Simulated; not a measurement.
Polymorphs of Cs, each relaxed with LDA in a plane-wave PAW code:

A: I4_1/amd
a = b = 4.838 Å, c = 17.490 Å, α = β = γ = 90.00°

```csv
atom,site,symmetry,x,y,z
Cs,4b,-4m2,0.0000,0.0000,0.5000
```

B: hcp (Mg type) (P6_3/mmc)
a = 5.1330 Å, b = 5.1330 Å, c = 8.4384 Å, α = 90.00°, β = 90.00°, γ = 120.00°

```tsv
atom	site	symmetry	x	y	z
Cs	2c	-6m2	0.3333	0.6667	0.2500
```

C: fcc (Cu type) (Fm-3m)
a = b = c = 7.2940 Å, α = β = γ = 90.00°

```json
[
 {"atom": "Cs", "site": "4a", "symmetry": "m-3m", "x": "0.0000", "y": "0.0000", "z": "0.0000"}
]
```

Question: Put the candidates in order of energy per atom at 0 K, lowest first, for LDA.

Answer: B (+0 meV/atom), C (+5 meV/atom), A (+61 meV/atom)

Not the usual ambient phase: A; B; C. All cells were relaxed under the symmetry of their starts (and spin orders); stability against distortions was not tested throughout. Spin–orbit coupling is left out wherever it is not named.

Energies hold the estimated change up to a 700 eV cutoff; steps of a few meV lie near the error of the meshes.

Potentials: the earlier of the program's two PAW sets. The files were generated under PBE; for other functionals the program regenerates the frozen cores, and for LDA and PBEsol the local potential too.
